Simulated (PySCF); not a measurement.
**What different calculations give for H4F2W (SMILES [F][WH4][F])**

**Molecular properties.** Dipole moment: 0.18 D (PBE/def2-TZVPD, PySCF) [1]. Dipole moment: 0.25 D (r2SCAN/def2-TZVPD, PySCF) [1]. Highest occupied level: -6.79 eV (PBE/def2-TZVPD, PySCF) [1]. Highest occupied level: -7.12 eV (r2SCAN/def2-TZVPD, PySCF) [1]. Mean static polarisability: 52.2 bohr³ (PBE/def2-TZVPD, PySCF) [1]. Mean static polarisability: 50.5 bohr³ (r2SCAN/def2-TZVPD, PySCF) [1]. Orbital gap: 2.39 eV (PBE/def2-TZVPD, PySCF) [1]. Orbital gap: 2.85 eV (r2SCAN/def2-TZVPD, PySCF) [1].

[1] gas phase, hypothetical molecule, singlet assumed, geometry PBE0-D3(BJ)/def2-TZVP, which is not a minimum: the relaxed molecule has another shape and may have other values.

Read each number with its level of theory.
